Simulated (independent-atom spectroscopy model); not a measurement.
**X-ray reflectivity of CoSi₂ / Al₂O₃ / GaN**

Simulated: specular X-ray reflectivity by Parratt recursion with Névot-Croce roughness and Henke factors; no beam divergence or background; θ is the grazing angle of incidence, not 2θ. Photon energy 10000 eV; layers from the top.

| layer | density (g/cm³) | thickness (nm) | roughness of its top (nm) |
| --- | --- | --- | --- |
| CoSi₂ | 4.58 | 8.04 | 0.61 |
| Al₂O₃ | 3.92 | 1.62 | 0.5 |
| GaN | 6.15 | substrate | 0.14 |

```csv
θ (°),log₁₀ R
0.1,-0.02
0.15,-0.03
0.2,-0.06
0.25,-0.14
0.3,-1.62
0.35,-1.54
0.4,-1.68
0.45,-1.96
0.5,-2.38
0.55,-2.95
0.6,-3.31
0.65,-3.11
0.7,-2.98
0.75,-3.02
0.8,-3.19
0.85,-3.53
0.9,-4.10
0.95,-4.82
1,-4.33
1.05,-4.03
1.1,-3.96
1.15,-4.05
1.2,-4.31
1.25,-4.79
1.3,-5.91
1.35,-5.63
1.4,-5.01
1.45,-4.83
1.5,-4.85
1.55,-5.04
1.6,-5.44
1.65,-6.27
1.7,-6.61
1.75,-5.83
1.8,-5.59
1.85,-5.57
1.9,-5.70
1.95,-6.00
2,-6.42
2.05,-6.57
```

The reflectivity stays below one half from 0.3° on. Away from its ends the grid shows 5 minima deeper than 0.02 in log₁₀ R, and log₁₀ R is -6.6 at 2.05°.
